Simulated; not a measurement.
Problem. NaYS2 in space group R-3m (No. 166; Na on 3a, Y on 3b, S on 6c) is relaxed with plane-wave PAW PBEsol. What lattice parameters of the conventional cell result?

Solution. a = 3.936 Å, c = 19.756 Å.

Problem. Give the free coordinates with the occupied sites.

Solution. In one choice of origin and axes:

```
atom  site  symmetry       x       y       z
----  ----  --------  ------  ------  ------
Na      3a       -3m  0.0000  0.0000  0.0000
Y       3b       -3m  0.0000  0.0000  0.5000
S       6c        3m  0.0000  0.0000  0.2426
```

Problem. Is it a metal or does it have a gap at this level?

Solution. A gap of 2.14 eV, indirect.

The workflow started from a Materials Project entry (that database holds measured and hypothetical structures alike); the Crystallography Open Database files this formula in space group No. 166, but the cells were not matched. Its standing as an ambient phase is unchecked. Symmetry was held in the PBEsol relaxation; whether a distortion lowers the energy is not shown. No spin polarisation was allowed. Scalar-relativistic: spin–orbit coupling is off unless named, which matters more the heavier the elements.

Potentials: the later of the program's two PAW sets.
